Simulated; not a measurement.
La₂O₃ (space group P-3m1)

```
CELL_PARAMETERS angstrom
      3.90615     0.00000     0.00000
     -1.95308     3.38283     0.00000
      0.00000     0.00000     6.03988
ATOMIC_POSITIONS crystal
  La 0.66667 0.33333 0.24537
  La 0.33333 0.66667 0.75463
  O  0.33333 0.66667 0.35398
  O  0.66667 0.33333 0.64602
  O  0.00000 0.00000 0.00000
```

Equation-of-state scan: isotropic scaling of the cell above, V₀ being its volume. The atoms relax within the cell's symmetry.

All values below come from PBEsol (plane waves to 420 eV, PAW, scalar-relativistic). k mesh 8×8×5 (Γ-centred), Fermi-Dirac smearing 0.05 eV. Stress and pressure are positive under compression. La2O3 is run without spin polarisation. La2O3 was relaxed with its symmetry unable to fall. The relaxation of La2O3 began in C2/m and ended in this group.

| V/V₀ | P (GPa) |
|---|---|
| 0.900 | ___ |
| 0.917 | 13.7 |
| 0.933 | 10.5 |
| 0.950 | 7.5 |
| 0.967 | 4.8 |
| 0.983 | 2.3 |
| 1.000 | 0.0 |
| 1.017 | -2.1 |
| 1.033 | -4.0 |
| 1.050 | -5.7 |
| 1.067 | -7.3 |
| 1.083 | -8.7 |
| 1.100 | -10.0 |

Problem. Complete the blanks.

Solution. 
- 0.900, P (GPa): 17.3

(Under strain, the slope of the energy per volume gives the stress and its curvature an elastic modulus.)
